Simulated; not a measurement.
YCuO2:
```xyz
4
Lattice="1.7664 1.0198 5.6665 -1.7664 1.0198 5.6665 0.0000 -2.0396 5.6665" Properties=species:S:1:pos:R:3 pbc="T T T"
Y      0.0000     0.0000     8.4998
Cu     0.0000     0.0000     0.0000
O      0.0000     0.0000     1.8085
O      0.0000     0.0000    15.1911
```

Relaxed with r²SCAN.

**Question.** Give the Bader charges and basin volumes of the independent atoms, the unnamed program at the r²SCAN level (PAW).

**Answer.** 

| atom | Bader charge (e) | Bader volume (Å³) |
|---|---|---|
| Y1 | +2.23 | 12.7 |
| Cu2 | +0.54 | 19.3 |
| O3 | -1.39 | 14.6 |

Space group R-3m. The workflow started from a Materials Project entry (that database holds measured and hypothetical structures alike); the Crystallography Open Database copy checked does not list it. Its standing as an ambient phase is unchecked. Symmetry was held in the r²SCAN relaxation; its stability against distortions is not shown here. No spin polarisation was allowed. No Hubbard U is applied.

Potentials: the later of the program's two PAW sets.
